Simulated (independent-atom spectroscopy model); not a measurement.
**X-ray reflectivity of Nb / Si**

Model calculation of the specular X-ray reflectivity by Parratt recursion with Névot-Croce roughness and Henke factors; no beam divergence or background; θ is the grazing angle of incidence, not 2θ. Photon energy 17479.3 eV; layers from the top.

| layer | density (g/cm³) | thickness (nm) | roughness of its top (nm) |
| --- | --- | --- | --- |
| Nb | 8.52 | 35.7 | 0.3 |
| Si | 2.33 | substrate | 0.34 |

```csv
θ (°),log₁₀ R
0.06,-0.01
0.07,-0.01
0.08,-0.01
0.09,-0.01
0.1,-0.01
0.11,-0.01
0.12,-0.01
0.13,-0.02
0.14,-0.02
0.15,-0.02
0.16,-0.03
0.17,-0.05
0.18,-0.15
0.19,-0.74
0.2,-0.54
0.21,-1.64
0.22,-1.01
0.23,-0.92
0.24,-1.48
0.25,-2.07
0.26,-1.34
0.27,-1.31
0.28,-1.76
0.29,-2.73
0.3,-1.84
0.31,-1.61
0.32,-1.79
0.33,-2.46
0.34,-2.74
0.35,-2.06
0.36,-1.92
0.37,-2.14
0.38,-2.85
0.39,-2.98
0.4,-2.33
0.41,-2.19
0.42,-2.38
0.43,-3.00
0.44,-3.38
0.45,-2.65
0.46,-2.44
0.47,-2.55
0.48,-3.03
0.49,-3.82
0.5,-3.00
0.51,-2.69
0.52,-2.71
0.53,-3.04
0.54,-3.90
0.55,-3.45
```

The reflectivity stays below one half from 0.19° on. Away from its ends the grid shows 9 minima deeper than 0.02 in log₁₀ R, and log₁₀ R is -3.4 at 0.55°.
